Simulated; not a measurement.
VN:
```
CELL_PARAMETERS angstrom
      0.00000     2.05832     2.05832
      2.05832     0.00000     2.05832
      2.05832     2.05832     0.00000
ATOMIC_POSITIONS crystal
  V  0.50000 0.50000 0.50000
  N  0.00000 0.00000 0.00000
```

Relaxed with PBE. Special points in fractions of this cell's reciprocal vectors: Γ (0.000, 0.000, 0.000); X (0.500, 0.000, 0.500); U (0.625, 0.250, 0.625); K (0.375, 0.375, 0.750); L (0.500, 0.500, 0.500); W (0.500, 0.250, 0.750).

List the band energies nearest the Fermi level at these points for DFT-PBE with PAW potentials.

In eV from the Fermi level; about four levels below and three above (degenerate sets whole), none deeper than 8.9 eV; … stands for higher levels left out; points with the same levels are listed once.

| k | below | above |
|---|---|---|
| Γ | -1.53 -1.53 -1.53 -0.45 -0.45 | … |
| X | -6.67 -3.83 -3.65 -3.65 | 0.53 1.24 1.24 |
| U | -6.53 -6.52 -5.04 -1.17 | 0.87 1.32 2.68 |
| L | -6.10 -6.10 | 0.61 0.61 1.48 |
| W | -6.23 -6.23 -5.98 | 0.15 0.15 1.24 |

Space group Fm-3m (rock salt). Symmetry was held in the PBE relaxation. The workflow began spin-polarised and lost its moments.

Potentials: the earlier of the program's two PAW sets.
